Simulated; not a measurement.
## From formation energies to a reaction energy: Ge4Rh2Au3

The calculation used an electronic-structure code, DFT PBE, scalar-relativistic, plane waves, PAW. Settings: cutoff 420 eV, Γ-centred meshes spaced at most about 0.3 Å⁻¹, and about 0.25 Å⁻¹ or finer for metals (2π included), Gaussian smearing. No spin polarisation.

Formation energies are uncorrected and refer to the elements' standard structures at the same level.

All energies are static (0 K, no zero-point motion). These runs have no spin–orbit coupling, which can matter for Au.

A trial structure of Ge4Rh2Au3 (reached from: random cell; relaxed: space group P6mm (No. 183), a = 5.499 Å, c = 7.298 Å) has a formation energy of 0.176 eV/atom. At its composition the lowest mixture among the elements and 7 reference phases computed alike (others may be missing) consists of these:

| phase | source | ΔE_f (eV/atom) |
| --- | --- | --- |
| Ge (solid) | element | -0.003 |
| Au (solid) | element | -0.003 |
| GeRh (Pnma) | Materials Project | -0.540 |

The lowest database cells of Ge (-0.003) and Au (-0.003) lie slightly below the reference, hence the non-zero entries.

Question: Write the balanced decomposition and find its energy per atom, per formula unit and per mole of formula units.

Answer: Balancing Ge, Rh and Au gives Ge4Rh2Au3 → 2 Ge + 3 Au + 2 GeRh. The left side holds 9 atoms, and the products take 2/9 (Ge), 3/9 (Au) and 4/9 (GeRh) of them. The mixture therefore lies at 2/9 × (-0.003) + 3/9 × (-0.003) + 4/9 × (-0.540) = -0.242 eV/atom. The reaction energy is -0.242 − (0.176) = -0.418 eV/atom. Times 9 atoms that is -3.762 eV per Ge4Rh2Au3, and times 96.485 it is -363 kJ per mole of Ge4Rh2Au3. Decomposition is downhill, so the trial structure is unstable against this mixture.
